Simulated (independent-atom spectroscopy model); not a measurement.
X-ray reflectivity of NiO / La₂O₃ / SiC

Model calculation of the specular X-ray reflectivity by Parratt recursion with Névot-Croce roughness and Henke factors; no beam divergence or background; θ is the grazing angle of incidence, not 2θ. Photon energy 8047.8 eV; layers from the top.

```csv
layer,density (g/cm³),thickness (nm),roughness of its top (nm)
NiO,5.67,2.4,0.55
La₂O₃,6.23,2.3,0.77
SiC,3.21,substrate,0.4
```

(θ (°), log₁₀ R): (0.100, -0.02), (0.150, -0.03), (0.200, -0.04), (0.250, -0.09), (0.300, -0.60), (0.350, -0.86), (0.400, -1.07), (0.450, -1.26), (0.500, -1.44), (0.550, -1.62), (0.600, -1.80), (0.650, -1.99), (0.700, -2.19), (0.750, -2.41), (0.800, -2.64), (0.850, -2.90), (0.900, -3.19), (0.950, -3.51), (1.000, -3.86), (1.050, -4.13), (1.100, -4.20), (1.150, -4.11), (1.200, -4.01), (1.250, -3.94), (1.300, -3.91), (1.350, -3.91), (1.400, -3.94), (1.450, -3.99), (1.500, -4.07), (1.550, -4.18), (1.600, -4.31), (1.650, -4.46), (1.700, -4.65), (1.750, -4.87), (1.800, -5.15), (1.850, -5.50), (1.900, -5.93), (1.950, -6.29), (2.000, -6.16), (2.050, -5.88)

The reflectivity stays below one half from 0.3° on. Away from its ends the grid shows 2 minima deeper than 0.02 in log₁₀ R, and log₁₀ R is -5.9 at 2.05°.
